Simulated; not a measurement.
AlB2W2:
```xyz
5
Lattice="3.0016 0.0000 0.0000 -1.5008 2.5994 0.0000 0.0000 0.0000 7.4306" Properties=species:S:1:pos:R:3 pbc="T T T"
W      0.0000     1.7330     5.2735
W      0.0000     1.7330     2.1570
Al     0.0000     0.0000     0.0000
B      0.0000     0.0000     3.7153
B      1.5008     0.8665     3.7153
```

Relaxed with r²SCAN. Special points in fractions of this cell's reciprocal vectors: Γ (0.000, 0.000, 0.000); M (0.500, 0.000, 0.000); K (0.333, 0.333, 0.000); A (0.000, 0.000, 0.500); L (0.500, 0.000, 0.500); H (0.333, 0.333, 0.500).

**Question.** List the band energies nearest the Fermi level at these points for r²SCAN (plane waves, PAW).

**Answer.** In eV from the Fermi level; about four levels below and three above (degenerate sets whole), none deeper than 8.9 eV; points with the same levels are listed once.

| k | below | above |
|---|---|---|
| Γ | -1.43 -1.43 -1.41 -1.41 -0.10 | 1.35 1.35 1.97 1.97 |
| M | -5.18 -4.72 -4.35 -2.27 | 0.20 0.43 2.25 |
| K | -4.12 -3.12 -2.80 -2.29 | 0.62 0.80 1.17 |
| A | -1.43 -1.43 -1.38 -1.38 -0.29 | 1.17 1.17 2.02 2.02 |
| L | -4.33 -3.99 -2.58 -0.11 | 0.08 2.72 2.94 |
| H | -4.04 -3.46 -3.32 -2.67 | 0.75 2.40 2.59 |

Space group P-6m2. The start of the workflow was typed in or built on a structure type; neither database checked (COD, Materials Project) lists it. Its standing as an ambient phase is unchecked. Symmetry was held in the r²SCAN relaxation; its stability against distortions is not shown here. No spin polarisation was allowed. Spin–orbit coupling is left out wherever it is not named.

Potentials: the earlier of the program's two PAW sets. The files were generated under PBE; for other functionals the program regenerates the frozen cores, and for LDA and PBEsol the local potential too.
